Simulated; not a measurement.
Cr2N as a free-standing sheet: computed properties

Cr2N:
```
CELL_PARAMETERS angstrom
      2.99038     0.00000     0.00000
     -1.49519     2.58974     0.00000
      0.00000     0.00000    30.00000
ATOMIC_POSITIONS crystal
  Cr 0.66667 0.33333 0.46539
  N  0.00000 0.00000 0.50000
  Cr 0.33333 0.66667 0.53461
```
The run is spin-polarised; directions of the spins, atom by atom: ↓ 0 ↑.
The layer is periodic in x and y and isolated along z.

Method: r²SCAN+D4 (plane waves, PAW). Lattice and atoms are relaxed at this level; other levels are named.

**Structure**

```yaml
In-plane lattice: a = 2.990 Å
distance_between_the_outermost_nuclei: 2.08 Å
```

**Electronic structure**

```yaml
electronic_character: metallic
work_function: 4.38 eV
```

**Magnetism**

```yaml
magnetic_order: antiferromagnetic
net_moment: 0.00 μB per atom
```

**Charges**

```yaml
bader_charges: Cr +0.86, N -1.72 e
```

Space group P-3m1 (1T M2X-type). The layer was typed in or built on a layer type; whether it exists free-standing was not checked. The cell was relaxed with r²SCAN+D4 under the symmetry of its start, as lowered by the spin order; whether a distortion lowers the energy is not shown. Spin order of the final state: antiferromagnetic, chosen from 2 collinear starts compared on coarse meshes (ties went to the first, and starts can fall back to one state), not a proven ground state. The program gave a warning on the electronic state, which may not be the lowest. No Hubbard U is applied. For itinerant 3d metals, meta-GGAs of the SCAN family and hybrids are commonly reported to give too large moments.

Potentials: the later of the program's two PAW sets.
